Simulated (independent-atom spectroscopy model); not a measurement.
Model calculation of the angle-resolved photoelectron peak ratio of a uniform film on a substrate, with effective attenuation lengths from TPP-2M inelastic mean free paths (nominal band gaps) corrected for elastic scattering by the single-scattering albedo, Dirac-Hartree-Slater cross sections, magic-angle geometry in the dipole approximation. Angles are from the surface normal. Film Zr (5.73 g/cm³) on Si (2.33 g/cm³), photon energy 1253.6 eV, peaks Zr 3p3/2 (film) and Si 2s (substrate).

Attenuation lengths: 1.72 nm for the film peak in the film, 2.00 nm for the substrate peak in the film and 2.33 nm in the substrate.

**Question.** The model is R = R∞·[1 − exp(−d/(L_f cos θ))]/exp(−d/(L_s cos θ)), with L_f and L_s the lengths of the film and substrate peaks in the film, and R∞ = 2.871 the ratio of the two bulk signals. How thick is the film?

| emission angle (°) | film/substrate ratio |
| --- | --- |
| 0 | 1.99 |
| 10 | 2.03 |
| 20 | 2.15 |
| 30 | 2.38 |
| 40 | 2.78 |
| 45 | 3.10 |
| 50 | 3.52 |
| 55 | 4.13 |

**Answer.** d = 0.96 nm. At normal emission 1 − exp(−d/L_f) = 0.428 and exp(−d/L_s) = 0.618, which gives R ≈ 1.99.
